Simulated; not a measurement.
Na2PdC2: computed property card

Na2PdC2:
```yaml
crystal:
  lattice:
    - [4.51560, 0.00000, 0.00000]
    - [-2.25780, 3.91063, 0.00000]
    - [0.00000, 0.00000, 5.26110]
  atoms:
    - { symbol: Na, position: [0.33333, 0.66667, 0.72024] }
    - { symbol: Na, position: [0.66667, 0.33333, 0.27976] }
    - { symbol: Pd, position: [0.00000, 0.00000, 0.00000] }
    - { symbol: C, position: [0.00000, 0.00000, 0.62053] }
    - { symbol: C, position: [0.00000, 0.00000, 0.37947] }
```

Space group P-3m1 (No. 164); conventional cell a = b = 4.516 Å, c = 5.261 Å, α = β = 90.00°, γ = 120.00°.

Method: the unnamed program at the PBE level (PAW). Structure relaxed to zero pressure with the same functional. Other levels are named where they apply.

### Cell and energy

Volume per atom: 18.58 Å³
Density: 3.15 g/cm³
Formation energy from the elements (no fitted shifts): 2.3 kJ/mol of atoms

### Electronic structure

Band gap: 0.84 eV (indirect)
Valence-band maximum: at A
Conduction-band minimum: at L (3 equivalent valleys)
Smallest direct gap on the standard path: 0.90 eV
Electron effective mass: 0.14, 0.21, 0.78 mₑ (principal values)
Weight of the conduction-edge state by species (Voronoi cells): Na 45 %, C 29 %, Pd 26 %
Weight of the valence-edge state by species (Voronoi cells): Pd 59 %, C 38 %, Na 2 %

### Mechanics

- Bulk modulus (Birch–Murnaghan fit) = 31.2 GPa
- Pressure derivative B′ = 4.6

The first step of the workflow began from a Materials Project structure, measured or hypothetical; the Crystallography Open Database copy checked does not list it. Its standing as an ambient phase is unchecked. The cell was relaxed with PBE under the symmetry of its start; whether a distortion lowers the energy is not shown. The run is not spin-polarised. The references are the lowest solids computed at this level, not always the standard phases. Spin–orbit coupling is left out wherever it is not named.

Potentials: the later of the program's two PAW sets.
